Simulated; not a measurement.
Monolayer Be2Si (1T M2X-type, P-3m1 in the vacuum cell, 3 atoms) under equal strain ε along x and y, atoms relaxed, plane-wave PAW r²SCAN+D4. Strained cells keep size and symmetry, so buckling is not allowed; words on stability below refer to the unstrained layer.

```
ε (%)  tension xx (N/m)
-----  ----------------
-4                    ?
-2                -5.42
0                  0.00
2                  4.14
4                  7.14
```

Problem. Fit the shown tensions and predict the withheld one.

Solution. A parabola gives σ = -0.02 + 239.3ε + (-1512)ε² N/m, whose slope estimates C11 + C12. At ε = -0.04 that is -12.01 N/m. The run itself gave -11.88 N/m.

The layer was typed in or built on a layer type; whether it exists free-standing was not checked. Symmetry was held in the r²SCAN+D4 relaxation; whether a distortion lowers the energy is not shown.

Potentials: the later of the program's two PAW sets.
